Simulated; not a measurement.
Ca3Pb: what symmetry allows forces and stress to be

```
Ca Pb
1.0
     4.88230    0.10100    0.10100
     0.10100    4.88230   -0.10100
     0.10100   -0.10100    4.88230
Ca Pb
3 1
Direct
  0.99128 0.50090 0.50090
  0.49910 0.50090 0.00872
  0.49910 0.00872 0.50090
  0.01052 0.98948 0.98948
```

Level of theory: DFT PBEsol, scalar-relativistic, plane waves, PAW.

Settings: cutoff 420 eV, Γ-centred mesh 9×9×9 on the computed 4-atom cell, Gaussian smearing of 0.10 eV; no spin polarisation.

This distorted cell has space group R3m, with 6 operations.

Task: Without a calculation: in which directions can each atom feel a force?

Result: A force must be left unchanged by every operation that keeps its atom in place, so it lies in the space that those operations leave fixed. Atoms that the group maps onto each other feel forces of one size.
```tsv
atom	site symmetry	operations at the site	equivalent to atom	allowed force (Cartesian)
Ca1	.m	2	1	in the plane normal to (0.00, 0.71, -0.71)
Ca2	.m	2	1	in the plane normal to (0.71, 0.71, 0.00)
Ca3	.m	2	1	in the plane normal to (0.71, 0.00, 0.71)
Pb4	3m	6	4	along (-0.58, 0.58, 0.58)
```

That leaves 3 independent force components of 12, tied by 1 condition that the forces sum to zero, so 2 remain. A relaxation in this cell that keeps the symmetry moves the atoms in these directions alone.

Task: And the stress tensor?

Result: It must be invariant under the point group, which leaves 2 independent components: xx = yy, xx = zz, yy = zz, xz = xy. Further linear relations between components hold in this frame.

Task: Do the computed values obey this?

Result: Yes. Forces (eV/Å):
```
Ca1  0.220  0.010  0.010
Ca2 -0.010  0.010 -0.220
Ca3 -0.010 -0.220  0.010
Pb4 -0.200  0.200  0.200
```

Stress (GPa, compression positive, xx yy zz yz xz xy): 2.47 2.47 2.47 1.45 -1.45 -1.45. The program imposes the same operations on density, forces and stress, so this confirms the analysis and is no independent test of the calculation.

Spin–orbit coupling is left out, which can shift energies with elements as heavy as these.

Run time: the PBEsol single point behind this (4 atoms in its input) took 17 s of wall time on one thread (processor not recorded). Command: `dft run input.yaml --threads 1 --pin off --max-ram 1331MiB --backend cpu --events-out ev --progress --plain --runs-dir out`. The program was a development build.
